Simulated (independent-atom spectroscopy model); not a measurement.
Calculated with the Sherman equation for a thick sample under monochromatic light: primary fluorescence only, ideal detector. Only a fixed set of main lines is modelled (Kα, Kβ; from Sc Lℓ, Lη, Lα, Lβ1-4,6,15, Lγ1-3; from Gd Mα and Mβ, which are rough), and Siegbahn partners within 80 eV are merged at their weighted mean. Lines under 1 keV or 0.3 % are left out. Conditions: 22.163 keV photons, incidence 90°, take-off 30° from the surface.

Problem. Which composition gives this spectrum?

```csv
energy (keV),relative intensity
7.387,1.1
8.391,30.7
8.724,0.62
9.525,4.1
9.612,0.46
9.672,28.4
9.819,5.5
9.960,7.8
11.208,100.0
11.285,4.0
11.646,1.6
12.494,13.4
12.652,0.76
```

A. W₃Se
B. W₂Se
C. WSe₂
D. W₂Se₃

Solution. C. Assignments: 7.387 W Lℓ, 8.391 W Lα1,2, 8.724 W Lη, 9.525 W Lβ4, 9.612 W Lβ6, 9.672 W Lβ1, 9.819 W Lβ3, 9.960 W Lβ2,15, 11.208 Se Kα1,2, 11.285 W Lγ1, 11.646 W Lγ2,3, 12.494 Se Kβ1,3, 12.652 Se Kβ2. In a thick sample the intensity ratios also depend on absorption in the matrix, so the composition follows only by matching a full calculation.
